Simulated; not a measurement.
Input file for the program:

Input:
```yaml
crystal:
  lattice:
    - [5.8401231014, 0.0, 0.0]
    - [0.0, 5.8401231014, 0.0]
    - [0.0, 0.0, 11.9481488823]
  atoms:
    - { symbol: In, position: [0.5, 0.0, 0.2530717904] }
    - { symbol: In, position: [0.0, 0.5, 0.7469282096] }
    - { symbol: In, position: [0.5, 0.0, 0.7469282096] }
    - { symbol: In, position: [0.0, 0.5, 0.2530717904] }
    - { symbol: In, position: [0.5, 0.5, 0.0] }
    - { symbol: Ag, position: [0.0, 0.0, 0.5] }
    - { symbol: Se, position: [0.7717393519, 0.7717393519, 0.1124376724] }
    - { symbol: Se, position: [0.7717393519, 0.2282606481, 0.8875623276] }
    - { symbol: Se, position: [0.2282606481, 0.2282606481, 0.1124376724] }
    - { symbol: Se, position: [0.2282606481, 0.7717393519, 0.8875623276] }
    - { symbol: Se, position: [0.2709473664, 0.7290526336, 0.3797232576] }
    - { symbol: Se, position: [0.7290526336, 0.7290526336, 0.6202767424] }
    - { symbol: Se, position: [0.7290526336, 0.2709473664, 0.3797232576] }
    - { symbol: Se, position: [0.2709473664, 0.2709473664, 0.6202767424] }
kpoints:
  mp_grid: { grid: [5, 5, 3] }
hamiltonian:
  xc: r2scan
  pseudopotentials: { kind: paw }
scf:
  occupations: { method: gaussian, width: 0.01 }
relax:
  f_tol: 0.01
  max_steps: 60
  cell: { stress_tol: 0.008 }
output: { eigenvalues: true }
```

Output (shortened):

```
Pseudopotential: In, paw, valence charge 13
Pseudopotential: Ag, paw, valence charge 19
Pseudopotential: Se, paw, valence charge 16
Functional definition: r2SCAN
Crystal: 14 atoms, lattice volume = 407.516 Å³
Basis set: ecut = 500 eV, 10367 PW (Γ), exchange–correlation on 180×180×360 points (64 copies of the dense FFT grid, shifted against one another)
Bands: 128, of which v1, the nominal top of the filled ones, is band 106 counted from 1 (105 counted from 0)
Symmetry: 8 space group operations
Space group: P-42m (ITA 111), of the structure as read, at distance tolerance 7.4e-5 Å
k-points: 12 of 75 (time reversal used)
SCF iter   1: F=—  HF=-79497.124975 eV  |F-HF|=—  |Δ(HF+E_count)|=         —  Δρ=6.57e-3  dr2=2.05e-1  dr2_τ=5.03e-2  ethr=1.77e-3  ⟨swp⟩=6.0  Hψ=5479  notcnv=0  defer=23
preconditioner: auto → Resta (q_TF=auto, 2.447 Å⁻¹)
SCF iter   2: F=—  HF=-79497.133616 eV  |F-HF|=—  |Δ(HF+E_count)|=   8.64e-3  Δρ=2.99e-3  dr2=2.94e-2  dr2_τ=1.87e-3  ethr=9.68e-5  ⟨swp⟩=3.0  Hψ=3128  notcnv=0  defer=184
SCF iter   3: F=—  HF=-79497.133273 eV  |F-HF|=—  |Δ(HF+E_count)|=   3.43e-4  Δρ=1.07e-3  dr2=5.70e-3  dr2_τ=1.77e-4  ethr=1.39e-5  ⟨swp⟩=2.6  Hψ=1757  notcnv=0  defer=184
SCF iter   4: F=—  HF=-79497.133270 eV  |F-HF|=—  |Δ(HF+E_count)|=   2.92e-6  Δρ=2.74e-4  dr2=3.89e-4  dr2_τ=1.31e-5  ethr=2.69e-6  ⟨swp⟩=2.0  Hψ=1804  notcnv=0  defer=184
SCF iter   5: F=—  HF=-79497.133388 eV  |F-HF|=—  |Δ(HF+E_count)|=   1.18e-4  Δρ=1.02e-4  dr2=5.08e-5  dr2_τ=1.71e-6  ethr=1.84e-7  ⟨swp⟩=2.0  Hψ=2576  notcnv=0  defer=184
SCF iter   6: F=—  HF=-79497.133321 eV  |F-HF|=—  |Δ(HF+E_count)|=   6.74e-5  Δρ=3.06e-5  dr2=4.87e-6  dr2_τ=1.48e-7  ethr=2.40e-8  ⟨swp⟩=2.0  Hψ=2576  notcnv=0  defer=184
SCF iter   7: F=—  HF=-79497.133323 eV  |F-HF|=—  |Δ(HF+E_count)|=   2.79e-6  Δρ=1.20e-5  dr2=7.65e-7  dr2_τ=3.56e-8  ethr=2.30e-9  ⟨swp⟩=2.0  Hψ=2624  notcnv=0  defer=184
SCF iter   8: F=-79497.133324 eV  HF=-79497.133324 eV  |F-HF|=1.79e-8  |Δ(HF+E_count)|=   1.13e-7  Δρ=4.62e-6  dr2=9.92e-8  dr2_τ=4.61e-9  ethr=4.72e-11  ⟨swp⟩=9.4  Hψ=8525  notcnv=0
SCF 1 converged in 8 iterations: F = -79497.133324 eV  dr2 = 9.92e-8
relax step   1: F+E_penalty+E_count = -79497.13332358 eV  Δ(F+E_penalty+E_count) = +0.000e0 eV  max|allowed force component| = 1.445e-3 eV/Å  Δτ_max = 0.0000 Å  P = -0.004 GPa  Ω = 407.516 Å³  (8 SCF iters, dr2 threshold 1.00e-7 eV, accepted)
Crystal: 14 atoms, lattice volume = 407.427 Å³
Basis set: ecut = 500 eV, 10359 PW (Γ), exchange–correlation on 180×180×360 points (64 copies of the dense FFT grid, shifted against one another)
iter 1 solved again at ethr=2.06e-8 eV; its pass at ethr=3.10e-3 eV (dr2=4.37e-5 eV) is discarded
SCF iter   1: F=—  HF=-79497.133271 eV  |F-HF|=—  |Δ(HF+E_count)|=         —  Δρ=1.04e-4  dr2=4.14e-5  dr2_τ=1.46e-4  ethr=2.06e-8  ⟨swp⟩=3.0  Hψ=6812  notcnv=0
preconditioner: auto → Resta (q_TF=auto, 2.447 Å⁻¹)
SCF iter   2: F=—  HF=-79497.133398 eV  |F-HF|=—  |Δ(HF+E_count)|=   1.27e-4  Δρ=4.96e-5  dr2=8.28e-6  dr2_τ=4.64e-7  ethr=1.95e-8  ⟨swp⟩=2.5  Hψ=2273  notcnv=0
SCF iter   3: F=—  HF=-79497.133339 eV  |F-HF|=—  |Δ(HF+E_count)|=   5.93e-5  Δρ=2.34e-5  dr2=1.74e-6  dr2_τ=5.57e-8  ethr=3.91e-9  ⟨swp⟩=2.9  Hψ=2318  notcnv=0
SCF iter   4: F=—  HF=-79497.133339 eV  |F-HF|=—  |Δ(HF+E_count)|=   6.03e-7  Δρ=8.31e-6  dr2=3.99e-7  dr2_τ=1.67e-8  ethr=8.21e-10  ⟨swp⟩=2.0  Hψ=2514  notcnv=0
SCF iter   5: F=—  HF=-79497.133339 eV  |F-HF|=—  |Δ(HF+E_count)|=   9.43e-8  Δρ=2.10e-6  dr2=2.03e-8  dr2_τ=8.14e-10  ethr=1.88e-10  ⟨swp⟩=2.0  Hψ=1971  notcnv=0
SCF iter   6: F=—  HF=-79497.133339 eV  |F-HF|=—  |Δ(HF+E_count)|=   1.20e-8  Δρ=9.21e-7  dr2=3.50e-9  dr2_τ=2.10e-10  ethr=9.57e-12  ⟨swp⟩=2.0  Hψ=2808  notcnv=0
SCF iter   7: F=—  HF=-79497.133339 eV  |F-HF|=—  |Δ(HF+E_count)|=  2.47e-10  Δρ=3.13e-7  dr2=4.17e-10  dr2_τ=2.15e-11  ethr=1.65e-12  ⟨swp⟩=2.0  Hψ=2808  notcnv=0
SCF iter   8: F=-79497.133339 eV  HF=-79497.133339 eV  |F-HF|=1.46e-11  |Δ(HF+E_count)|=  2.04e-10  Δρ=6.98e-8  dr2=2.19e-11  dr2_τ=7.63e-13  ethr=1.00e-12  ⟨swp⟩=4.0  Hψ=4471  notcnv=0
SCF 2 converged in 8 iterations: F = -79497.133339 eV  dr2 = 2.19e-11
relax step   2: F+E_penalty+E_count = -79497.13333921 eV  Δ(F+E_penalty+E_count) = -1.563e-5 eV  max|allowed force component| = 1.799e-3 eV/Å  Δτ_max = 0.0011 Å  P = +0.002 GPa  Ω = 407.427 Å³  energy of the carried Pulay correction = +7.093e-6 eV  (8 SCF …
Crystal: 14 atoms, lattice volume = 407.427 Å³
iter 1 solved again at ethr=6.73e-8 eV; its pass at ethr=3.10e-3 eV (dr2=1.43e-4 eV) is discarded
SCF iter   1: F=—  HF=-79497.133399 eV  |F-HF|=—  |Δ(HF+E_count)|=         —  Δρ=1.19e-5  dr2=1.09e-8  dr2_τ=1.64e-9  ethr=6.73e-8  ⟨swp⟩=3.8  Hψ=9890  notcnv=0
preconditioner: auto → Resta (q_TF=auto, 2.447 Å⁻¹)
SCF iter   2: F=—  HF=-79497.133325 eV  |F-HF|=—  |Δ(HF+E_count)|=   7.44e-5  Δρ=6.00e-6  dr2=3.05e-9  dr2_τ=5.29e-8  ethr=5.16e-12  ⟨swp⟩=3.0  Hψ=3947  notcnv=0
SCF iter   3: F=—  HF=-79497.133324 eV  |F-HF|=—  |Δ(HF+E_count)|=   2.99e-7  Δρ=9.24e-7  dr2=8.96e-10  dr2_τ=1.17e-9  ethr=1.44e-12  ⟨swp⟩=2.0  Hψ=2796  notcnv=0
SCF iter   4: F=—  HF=-79497.133324 eV  |F-HF|=—  |Δ(HF+E_count)|=   5.27e-9  Δρ=1.22e-7  dr2=1.96e-11  dr2_τ=1.85e-11  ethr=1.00e-12  ⟨swp⟩=2.0  Hψ=1906  notcnv=0
SCF iter   5: F=—  HF=-79497.133324 eV  |F-HF|=—  |Δ(HF+E_count)|=    0.00e0  Δρ=3.07e-8  dr2=4.74e-12  dr2_τ=2.56e-13  ethr=1.00e-12  ⟨swp⟩=5.0  Hψ=5765  notcnv=0
SCF iter   6: F=-79497.133324 eV  HF=-79497.133324 eV  |F-HF|=1.46e-11  |Δ(HF+E_count)|=  2.91e-11  Δρ=1.12e-8  dr2=5.20e-13  dr2_τ=1.53e-14  ethr=1.00e-12  ⟨swp⟩=5.0  Hψ=5005  notcnv=0
SCF 3 converged in 6 iterations: F = -79497.133324 eV  dr2 = 5.20e-13
relax step   3: F+E_penalty+E_count = -79497.13332437 eV  Δ(F+E_penalty+E_count) = +1.484e-5 eV  max|allowed force component| = 1.799e-3 eV/Å  Δτ_max = 0.0000 Å  P = +0.002 GPa  Ω = 407.427 Å³  stress off target by 2.54e-3 GPa  SCF on the basis re-selected at …
basis re-selected at this cell: Δ(F+E_penalty+E_count) = +1.484e-5 eV, ΔP =  0.000 GPa vs the last step
the relaxation is at rest under the 8 symmetry operations that the run kept from its start: a minimum is not shown …
SCF converged after 6 iterations
Stability not checked: this state was not tested for a lower state beside it, because too few of the mixer's solves of this state at the end of the SCF gave a …
Free energy (F): -79497.133324 eV
Harris-Foulkes:  -79497.133324 eV  (|F-HF|=1.46e-11)
Internal energy: -79497.133324 eV  (E = F + TS)
E sigma→0 (E₀):  -79497.133324 eV
Fermi energy:    6.966772 eV
--- Per-component energies (eV) ---
  E_band       = -4086.951021
  E_kinetic    = 2689.225491
  E_local      = -31206.823258  (includes V_loc(G=0)·N_el)
  E_nonlocal   = -2835.064724
  E_hartree    = 14577.323390
  E_xc         = -1963.093097
  E_vxc        = -1633.406066  (∫ρ·V_xc dr)
  E_paw        = -40255.451397  (= ΣΔE_a)
  E_vpaw       = -352.502228  (= ΣTr[D̂ρ^β])
  E_aug_tail   = -0.001578  (compensation charges beyond the density's cutoff)
  E_vtau       = 96.974569  (kinetic-family band-sum trace: ∫τ·v_τ [+ j·A + Jᵃ·Aᵃ] dr)
  E_ewald      = -20493.448407
  E_core_change = -9.799744  (= ΣΔE_core)
  E_smearing   =  0.000000  (= −TS)
  E_closure    = 0.000000  (closes the sum)
  Σ components = -79497.133324   (vs F -79497.133324, Δ=0.00e0)
  [band-id]    e_kinetic+e_local+e_nonlocal+2·e_hartree+e_vxc+e_vpaw+e_augmentation_tail+e_vtau = -4086.951015   (vs E_band -4086.951021, Δ=5.93e-6)
--- Forces (eV/Å), atoms counted from 1 ---
  atom   1  In     0.00000000     0.00000000    -0.00179928
  atom   2  In     0.00000000     0.00000000     0.00179928
  atom   3  In     0.00000000     0.00000000     0.00179928
  atom   4  In     0.00000000     0.00000000    -0.00179928
  atom   5  In     0.00000000     0.00000000     0.00000000
  atom   6  Ag     0.00000000     0.00000000     0.00000000
  atom   7  Se     0.00093240     0.00093240     0.00068799
  atom   8  Se     0.00093240    -0.00093240    -0.00068799
  atom   9  Se    -0.00093240    -0.00093240     0.00068799
  atom  10  Se    -0.00093240     0.00093240    -0.00068799
  atom  11  Se    -0.00066372     0.00066372    -0.00054105
  atom  12  Se     0.00066372     0.00066372     0.00054105
  atom  13  Se     0.00066372    -0.00066372    -0.00054105
  atom  14  Se    -0.00066372    -0.00066372     0.00054105
  max |Σ_I F_I| component: 1.60e-16 eV/Å
--- Stress (GPa, compression-positive) ---
        0.002545       0.000000       0.000000
        0.000000       0.002545       0.000000
        0.000000       0.000000       0.001786
  P = ⅓ Tr σ = 0.0023 GPa (0.023 kbar)
--- Band table (eV; the first three rows and the last of 12) ---
  k-point 0: bands = ["-86.0950", "-48.7579", "-48.7579", "-48.7161", "-41.7191", "-41.7190", "-41.7188", "-41.7188", "-41.7164", "-41.7164", "-41.7164", "-41.7163", "-41.6634", "-41.6634", "-41.6631", "-41.6631", "-41.6477", "-41.6476", "-41.6476", …
  k-point 1: bands = ["-86.0950", "-48.7579", "-48.7579", "-48.7161", "-41.7191", "-41.7190", "-41.7188", "-41.7188", "-41.7164", "-41.7164", "-41.7164", "-41.7163", "-41.6634", "-41.6634", "-41.6631", "-41.6631", "-41.6477", "-41.6476", "-41.6476", …
  k-point 2: bands = ["-86.0950", "-48.7579", "-48.7579", "-48.7161", "-41.7191", "-41.7190", "-41.7188", "-41.7188", "-41.7164", "-41.7164", "-41.7163", "-41.7163", "-41.6634", "-41.6634", "-41.6631", "-41.6631", "-41.6477", "-41.6476", "-41.6476", …
  k-point 11: bands = ["-86.0950", "-48.7579", "-48.7579", "-48.7161", "-41.7190", "-41.7189", "-41.7189", "-41.7189", "-41.7164", "-41.7164", "-41.7163", "-41.7163", "-41.6634", "-41.6634", "-41.6631", "-41.6631", "-41.6477", "-41.6476", "-41.6476", …
--- Relaxed structure (2 steps of the walk, 2 accepted, 1 SCFs on fresh bases) ---
  F+E_penalty+E_count = -79497.13332437 eV   max|allowed force component| = 1.799e-3 eV/Å   (the final SCF, on the basis selected at the relaxed cell)
  cell:  # Å, volume = 407.4266 Å³
    - [5.838371374969678, 0.0, 0.0]
    - [0.0, 5.838371374969678, 0.0]
    - [0.0, 0.0, 11.952698588675354]
  atoms:
    - { symbol: In, position: [0.5, 0.0, 0.2531612746317613] }
    - { symbol: In, position: [0.0, 0.5, 0.7468387253682388] }
    - { symbol: In, position: [0.5, 0.0, 0.7468387253682388] }
    - { symbol: In, position: [0.0, 0.5, 0.2531612746317613] }
    - { symbol: In, position: [0.5, 0.5, 6.681911775230489e-52] }
    - { symbol: Ag, position: [0.0, 0.0, 0.5] }
    - { symbol: Se, position: [0.7717268738062684, 0.7717268738062684, 0.11250478596174207] }
    - { symbol: Se, position: [0.7717268738062684, 0.22827312619373166, 0.8874952140382578] }
    - { symbol: Se, position: [0.22827312619373166, 0.22827312619373166, 0.11250478596174207] }
    - { symbol: Se, position: [0.22827312619373166, 0.7717268738062684, 0.8874952140382578] }
    - { symbol: Se, position: [0.2710281262310126, 0.7289718737689875, 0.37979903707154183] }
    - { symbol: Se, position: [0.7289718737689875, 0.7289718737689875, 0.6202009629284582] }
    - { symbol: Se, position: [0.7289718737689875, 0.2710281262310126, 0.37979903707154183] }
    - { symbol: Se, position: [0.2710281262310126, 0.2710281262310126, 0.6202009629284582] }
```

Cost: very roughly 6 core-minutes on shared cores.

The workflow started from a Materials Project entry (that database holds measured and hypothetical structures alike); the Crystallography Open Database files this formula in space group No. 111, but the cells were not matched. Whether it is the stable phase at ambient conditions was not checked. The cell was relaxed with r²SCAN under the symmetry of its start; whether a distortion lowers the energy is not shown. The run is not spin-polarised. Spin–orbit coupling is left out wherever it is not named.

Potentials: the later of the program's two PAW sets.

The program is a plane-wave DFT code.
